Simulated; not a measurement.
Ti$_{2}$N:
```xyz
6
Lattice="-2.0365 2.0365 4.3505 2.0365 -2.0365 4.3505 2.0365 2.0365 -4.3505" Properties=species:S:1:pos:R:3 pbc="T T T"
Ti     0.0000     2.0365     4.1883
Ti     0.0000     0.0000     2.0130
Ti     0.0000     0.0000     6.6880
Ti     0.0000     2.0365     0.1622
N      0.0000     2.0365     2.1753
N      0.0000     0.0000     0.0000
```

This is the LDA-relaxed structure.

Problem. All from plane-wave PAW LDA, unless another level is named. Predict the electronic character.

Solution. metallic (no gap).

Problem. What about the density of states at the Fermi level?

Solution. 0.38 states/eV per atom (mean over ±0.08 eV).

Problem. Predict the formation energy from the elements (no fitted shifts).

Solution. -1.57 eV/atom.

Space group I4_1/amd (anti-anatase). The first step of the workflow began from a Materials Project structure, measured or hypothetical; the Crystallography Open Database files this formula in space group No. 141, but the cells were not matched. Whether it is the stable phase at ambient conditions was not checked. The cell was relaxed with LDA under the symmetry of its start; whether a distortion lowers the energy is not shown. No spin polarisation was allowed. The references are the lowest solids computed at this level, not always the standard phases (solids in place of the gases).

Potentials: the later of the program's two PAW sets.
